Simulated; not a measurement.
Question: TaS$_{2}$ (CdI2 type, P-3m1) is relaxed with r²SCAN+D4 in a plane-wave PAW code. What lattice parameters of the conventional cell result?

Answer: a = 3.370 Å, c = 6.013 Å.

Question: Give the free coordinates with the occupied sites.

Answer: In one choice of origin and axes:

| atom | site | symmetry | x | y | z |
|---|---|---|---|---|---|
| Ta | 1a | -3m. | 0.0000 | 0.0000 | 0.0000 |
| S | 2d | 3m. | 0.3333 | 0.6667 | 0.2523 |

Question: Is it a metal or does it have a gap at this level?

Answer: No gap at this level.

The cell was relaxed with r²SCAN+D4 under the symmetry of its start; of distortions, only those at the zone centre were tested. The run is not spin-polarised. With an odd number of electrons in the cell and no spin polarisation, the count alone makes it a metal. Scalar-relativistic: spin–orbit coupling is off unless named, which matters more the heavier the elements.

Potentials: the later of the program's two PAW sets.
